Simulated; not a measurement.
Ac2Se (antiCdI2 structure)

Computed with an electronic-structure code (plane waves, PAW, 600 eV cutoff): LDA, scalar-relativistic, no spin polarisation, 8×8×4 k-mesh, Gaussian smearing of 0.05 eV. The datasets are the program's generated set soft_2.

```xyz
3
Lattice="4.1659 0.0000 0.0000 -2.0829 3.6077 0.0000 0.0000 0.0000 7.2708" Properties=species:S:1:pos:R:3 pbc="T T T"
Ac    0.0000    2.4052    1.9413
Ac    2.0829    1.2026    5.3295
Se    0.0000    0.0000    0.0000
```

This is a trial structure made by placing the elements on a prototype's sites, so it needn't be the stable form.

Cell and atoms are those of this level's equilibrium.

The cell has space group P-3m1 (read at 0.01 Å). In it the stress is 0.06, 0.06, 0.02, 0.00, 0.00, 0.00 GPa and the largest force component 0.005 eV/Å. Each change below starts from this cell, without further relaxation. Stress is in GPa, positive in compression, in the order xx, yy, zz, yz, xz, xy; energies are counted from the cell above and are free energies with the smearing's entropy, which match forces and stress in a metal.

Task: One atom was moved along a Cartesian axis, and these forces appeared. Which atom, and about how far?
```tsv
atom	Fx (eV/Å)	Fy	Fz
Ac1	0.000	0.000	0.790
Ac2	0.000	0.000	0.589
Se3	0.000	0.000	-1.379
```

Result: Atom 3 (Se) is moved by 0.20 Å along z; the energy changes by 139.1 meV per cell.

Task: A single strain component, atoms carried along, gave the stress 0.08, 0.07, 0.06, -0.01, 0.61, -0.33. Which component, and about how large?

Result: An engineering strain of -2 % in xz; the energy changes by 4.1 meV per cell.

Spin–orbit coupling, which matters for such heavy elements, is left out.

Timing: 3 timed runs behind this (LDA single point; inputs of 3 atoms) took 12 to 32 s of wall time each, on 4 threads (processor not recorded). The program was a development build.
